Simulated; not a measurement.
A relaxed structure of Ge$_{2}$W. Space group I4/mmm (No. 139), AFLOW prototype AB2_tI6_139_a_e (C11_b, as in Si2Mo). These are r2SCAN (plane waves to 500 eV, PAW, scalar-relativistic) values and carry that method's errors.

Space group I4/mmm (No. 139); a = b = 3.322 Å, c = 8.185 Å, α = β = γ = 90.00°

```
atom  site  symmetry       x       y       z
----  ----  --------  ------  ------  ------
Ge      4e       4mm  0.0000  0.0000  0.3377
W       2a     4/mmm  0.0000  0.0000  0.0000
```
(The calculation used a cell of 3 atoms; values per cell refer to that cell.)

```yaml
volume_per_atom: 15.06 Å³
density: 12.10 g/cm³
band_gap: no gap (metallic)
Density of states at the Fermi level: about 0.20 states/eV/atom (0.05 eV Fermi–Dirac broadening, 20×20×20 k-mesh)
shortest_distances: Ge–Ge 2.66 Å; Ge–W 2.70 Å; W–W 3.32 Å
k-mesh: 20×20×20
```

Band energies at high-symmetry points (eV from the Fermi level; labels of this space group; no spin-orbit coupling), from −5 eV up to 4.0 eV:

```tsv
point	energies
Γ	-2.93 -2.74 -2.74 0.63 2.47 3.33 3.33
X	-4.77 -3.11 -1.79 2.70 2.74 2.83
P	-3.17 -2.41 -2.41 -0.40 2.70 3.50
N	-2.67 -2.45 -0.07 2.45 3.31 3.34 3.70
M	-3.19 -1.96 -0.87 -0.87 -0.53 -0.53 0.67 3.07
S	-2.77 -2.63 -2.54 -0.01 1.90 3.41 3.72
S0	-2.77 -2.63 -2.54 -0.01 1.90 3.41 3.72
R	-4.93 -4.54 -2.98 -2.27 1.89 2.21 2.59
```

No spin polarisation in the result.

The run could not lose the symmetry of its start.

The first start was generated by placing the elements on the sites of a structure type. A measured structure of Ge2W has the same space group, I4/mmm (No. 139); the sites were not compared with it.
